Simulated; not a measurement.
## A decomposition energy, worked out: BiTe3

The calculation used an electronic-structure code, DFT PBE, scalar-relativistic, plane waves, PAW. All cells share a 420 eV cutoff and Γ-centred k meshes spaced at most about 0.3 Å⁻¹ (about 0.25 or finer for metals, 2π included). No spin polarisation.

Formation energies are uncorrected and refer to the elements' standard structures at the same level.

Temperature and zero-point effects are left out. No dispersion correction is applied, so the spacing and binding between layers, chains or molecules are poorly described (Bi2Te3 R-3m). These runs have no spin–orbit coupling, which can matter for Bi and Te. In BiTe3 Pm-3m an odd number of electrons in the primitive cell allows no gap without spin; a larger cell or a magnetic state could open one. The reference form of Te is held partly by dispersion forces, which this level lacks.

A trial structure of BiTe3 (reached from: AlFe3 type (Pm-3m); relaxed: space group Pm-3m (No. 221), a = 4.898 Å) has a formation energy of 0.320 eV/atom. At its composition the lowest mixture among the elements and 6 reference phases computed alike (others may be missing) consists of these:

| phase | source | ΔE_f (eV/atom) |
| --- | --- | --- |
| Te (solid) | element | 0.000 |
| Bi2Te3 (R-3m) | COD | -0.241 |

Question: Write the balanced decomposition and find its energy per atom, per formula unit and per mole of formula units.

Answer: Balancing Bi and Te gives 2 BiTe3 → 3 Te + Bi2Te3. The left side holds 8 atoms, and the products take 3/8 (Te) and 5/8 (Bi2Te3) of them. The mixture therefore lies at 3/8 × (0.000) + 5/8 × (-0.241) = -0.151 eV/atom. The reaction energy is -0.151 − (0.320) = -0.471 eV/atom. Times 4 atoms that is -1.884 eV per BiTe3, and times 96.485 it is -182 kJ per mole of BiTe3. Decomposition is downhill, so the trial structure is unstable against this mixture.
